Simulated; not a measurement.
LiNbO3 in space group R3c (No. 161; Li on 6a, Nb on 6a, O on 18b) at seven volumes, DFT-HSE06 with PAW potentials, shape and atoms relaxed at each. One row is withheld.

| V (Å³/atom) | P (GPa) | gap on the k-mesh (eV) |
|---|---|---|
| 9.581 | 13.76 | 5.27 |
| 9.897 | 8.39 | 5.21 |
| 10.213 | 3.79 | 5.17 |
| 10.529 | -0.02 | 5.14 |
| 10.845 | -3.10 | 5.11 |
| 11.161 | ? | ? |
| 11.476 | -7.01 | 5.09 |

Fit the shown pressures and predict the withheld one.

P = (3/2)B₀(x^(7/2) − x^(5/2))[1 + (3/4)(B′ − 4)(x − 1)] with x = (V₀/V)^(2/3). Least squares on the six rows gives V₀ = 10.532 Å³/atom, B₀ = 109 GPa, B′ = 6.33. At V = 11.161, x = 0.9621 and P = -5.26 GPa. The run itself gave -5.46 GPa.

Do the same for the gap.

A parabola in y = ln(V/V₀) gives E_g = 5.14 + (-0.9)y + (5)y² eV; at y = 0.0580 that is 5.10 eV. The run gave 5.11 eV.

The HSE06 relaxation kept the symmetry of its start. The run is not spin-polarised. Scalar-relativistic: spin–orbit coupling is off unless named, which matters more the heavier the elements.

Potentials: the later of the program's two PAW sets.
